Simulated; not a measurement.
Input:

Si:
```yaml
crystal:
  lattice:
    - [1.91196, -5.34821, 0.00000]
    - [1.91196, 5.34821, 0.00000]
    - [0.00000, 0.00000, 12.65235]
  atoms:
    - { symbol: Si, position: [0.75702, 0.24298, 0.44510] }
    - { symbol: Si, position: [0.24298, 0.75702, 0.55490] }
    - { symbol: Si, position: [0.24298, 0.75702, 0.94510] }
    - { symbol: Si, position: [0.75702, 0.24298, 0.05490] }
    - { symbol: Si, position: [0.42873, 0.57127, 0.65720] }
    - { symbol: Si, position: [0.57127, 0.42873, 0.34280] }
    - { symbol: Si, position: [0.57127, 0.42873, 0.15720] }
    - { symbol: Si, position: [0.42873, 0.57127, 0.84280] }
    - { symbol: Si, position: [0.97118, 0.02882, 0.40937] }
    - { symbol: Si, position: [0.02882, 0.97118, 0.59063] }
    - { symbol: Si, position: [0.02882, 0.97118, 0.90937] }
    - { symbol: Si, position: [0.97118, 0.02882, 0.09063] }
```

This is the PBEsol-relaxed structure. Tensor components refer to the Cartesian frame of this cell.

### Question
All from PBEsol (plane waves, PAW), unless another level is named. Predict the Debye temperature from the elastic constants.

### Answer
551 K.

### Question
Give the elastic constants (relaxed ions, GPa).

### Answer
C11 = 158, C22 = 196, C33 = 140, C12 = 39.6, C13 = 38.8, C23 = 45.1, C44 = 33.6, C55 = 36.8, C66 = 46.9.

Space group Cmcm. The first step of the workflow began from a Materials Project structure, measured or hypothetical; the Crystallography Open Database copy checked does not list it. It is not the phase usual at ambient conditions (space group No. 227). Symmetry was held in the PBEsol relaxation; whether a distortion lowers the energy is not shown.

Potentials: the later of the program's two PAW sets.
